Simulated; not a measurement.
B₂Ir:
```xyz
3
Lattice="3.0984 0.0000 0.0000 -1.5492 2.6833 0.0000 0.0000 0.0000 3.1819" Properties=species:S:1:pos:R:3 pbc="T T T"
Ir     0.0000     0.0000     0.0000
B      0.0000     1.7889     1.5909
B      1.5492     0.8944     1.5909
```

Relaxed with PBEsol. Special points in fractions of this cell's reciprocal vectors: Γ (0.000, 0.000, 0.000); M (0.500, 0.000, 0.000); K (0.333, 0.333, 0.000); A (0.000, 0.000, 0.500); L (0.500, 0.000, 0.500); H (0.333, 0.333, 0.500).

Q: List the band energies nearest the Fermi level at these points for PBEsol with spin–orbit coupling in a plane-wave PAW code.

A: In eV from the Fermi level; about four levels below and three above (degenerate sets whole), none deeper than 8.9 eV; points with the same levels are listed once.

```
k                                below                above
-  -----------------------------------  -------------------
Γ              -2.48 -2.48 -2.00 -2.00  1.45 1.45 1.94 1.94
M              -1.32 -1.32 -0.23 -0.23  1.92 1.92 5.24 5.24
K              -1.86 -1.86 -1.76 -1.76  5.44 5.44 5.70 5.70
A  -1.96 -1.96 -1.96 -1.96 -1.73 -1.73  4.47 4.47 7.62 7.62
L              -1.25 -1.25 -1.04 -1.04  1.85 1.85 2.21 2.21
H              -5.96 -5.96 -1.31 -1.31  1.36 1.36 1.47 1.47
```

Space group P6/mmm. A made-up cell: these elements were put on the sites of a structure type; neither database checked (COD, Materials Project) lists it. Whether it is the stable phase at ambient conditions was not checked. Symmetry was held in the PBEsol relaxation. At this level the phase is dynamically unstable (imaginary phonons). The run is not spin-polarised.

Potentials: the earlier of the program's two PAW sets. The files were generated under PBE; for other functionals the program regenerates the frozen cores, and for LDA and PBEsol the local potential too.
